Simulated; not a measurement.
An input:

Input:
```yaml
crystal:
  lattice:
    - [4.4384409706, 0.0, 0.0]
    - [-2.2192204853, 3.8438026337, 0.0]
    - [0.0, 0.0, 16.8533041363]
  atoms:
    - { symbol: Ba, position: [0.3333333333, 0.6666666667, 0.373935554] }
    - { symbol: Ba, position: [0.6666666667, 0.3333333333, 0.626064446] }
    - { symbol: Ba, position: [0.6666666667, 0.3333333333, 0.873935554] }
    - { symbol: Ba, position: [0.3333333333, 0.6666666667, 0.126064446] }
    - { symbol: Cu, position: [0.6666666667, 0.3333333333, 0.25] }
    - { symbol: Cu, position: [0.3333333333, 0.6666666667, 0.75] }
    - { symbol: Cu, position: [0.0, 0.0, 0.75] }
    - { symbol: Cu, position: [0.0, 0.0, 0.25] }
kpoints:
  mp_grid: { grid: [11, 11, 3] }
hamiltonian:
  xc: r2scan
  pseudopotentials: { kind: paw }
scf:
  occupations: { method: gaussian, width: 0.1 }
relax:
  f_tol: 0.01
  max_steps: 60
  cell: { stress_tol: 0.004 }
output: { eigenvalues: true }
```

### Question
How many symmetry operations and irreducible k-points will the run report?

### Answer
24 operations, 32 of 363 k-points.

### Question
With a cutoff of 500 eV, how many plane waves at Γ?

### Answer
7243.

It took around 7 core-minutes (rough) on shared server cores.

Space group P6_3/mmc. The workflow started from a Materials Project entry (that database holds measured and hypothetical structures alike); the Crystallography Open Database copy checked does not list it. Whether it is the stable phase at ambient conditions was not checked. The cell was relaxed with r²SCAN under the symmetry of its start; its stability against distortions is not shown here. No spin polarisation was allowed. Spin–orbit coupling is left out wherever it is not named.

Potentials: the later of the program's two PAW sets.

The program is a plane-wave DFT code.
